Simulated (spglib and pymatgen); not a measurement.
```cif
data_As3F18Li3
_chemical_formula_sum 'Li3 As3 F18'
_space_group_name_H-M_alt 'R-3 :H'
_space_group_IT_number 148
_space_group_name_Hall '-R 3'
_cell_length_a 4.88629
_cell_length_b 4.88629
_cell_length_c 12.97209
_cell_angle_alpha 90.000
_cell_angle_beta 90.000
_cell_angle_gamma 120.000
loop_
_atom_site_label
_atom_site_type_symbol
_atom_site_symmetry_multiplicity
_atom_site_Wyckoff_symbol
_atom_site_fract_x
_atom_site_fract_y
_atom_site_fract_z
_atom_site_occupancy
Li1 Li 3 b 0.00000 0.00000 0.50000 1
As1 As 3 a 0.00000 0.00000 0.00000 1
F1 F 18 f 0.27246 0.30679 0.07756 1
```

**Question.** List the strongest reflections for Cu Kα1 radiation (λ = 1.54056 Å).

**Answer.** Simulated powder pattern, Cu Kα1, λ = 1.54056 Å (kinematic, ideal powder, no thermal factors, no anomalous dispersion; the 30 strongest lines at most, above 1 %, up to 2θ = 90°):

```
2θ (°)  d (Å)  I/Imax (%)                     hkl
------  -----  ----------  ----------------------
20.52   4.324          38                  (0003)
22.08   4.023          93              (1 0 -1 1)
25.11   3.544         100              (0 1 -1 2)
34.82   2.574          17              (1 0 -1 4)
36.76   2.443         3.0              (1 1 -2 0)
40.76   2.212          11              (0 1 -1 5)
42.46   2.127          55  (1 1 -2 3)+(2 -1 -1 3)
43.29   2.088         7.5              (0 2 -2 1)
45.03   2.012         3.2              (2 0 -2 2)
51.53   1.772          18              (0 2 -2 4)
53.97   1.698         3.8              (1 0 -1 7)
56.04   1.640         5.7              (2 0 -2 5)
56.82   1.619          31  (1 1 -2 6)+(2 -1 -1 6)
58.06   1.587         8.7  (2 1 -3 1)+(3 -1 -2 1)
59.48   1.553          11  (1 2 -3 2)+(3 -2 -1 2)
61.16   1.514         3.2              (0 1 -1 8)
64.96   1.434         9.2  (2 1 -3 4)+(3 -1 -2 4)
66.20   1.411          13              (3 0 -3 0)
67.08   1.394         4.7              (0 2 -2 7)
68.91   1.361         8.9  (1 2 -3 5)+(3 -2 -1 5)
70.12   1.341         6.3   (0 3 -3 3)+(3 0 -3 3)
73.52   1.287         5.9              (2 0 -2 8)
76.70   1.241         8.9  (2 -1 -1 9)+(1 1 -2 9)
76.79   1.240         3.3             (1 0 -1 10)
79.01   1.211         5.4  (3 -1 -2 7)+(2 1 -3 7)
81.88   1.176         4.5  (4 -2 -2 3)+(2 2 -4 3)
82.45   1.169         6.0  (4 -3 -1 1)+(1 3 -4 1)
83.67   1.155         7.8  (3 1 -4 2)+(4 -1 -3 2)
85.14   1.139         4.5  (3 -2 -1 8)+(1 2 -3 8)
88.53   1.104         1.8  (4 -3 -1 4)+(1 3 -4 4)
```

Coordinates from mp-9144 of the Materials Project (computed, not measured). Analysis: spglib and pymatgen, 0.01 Å.
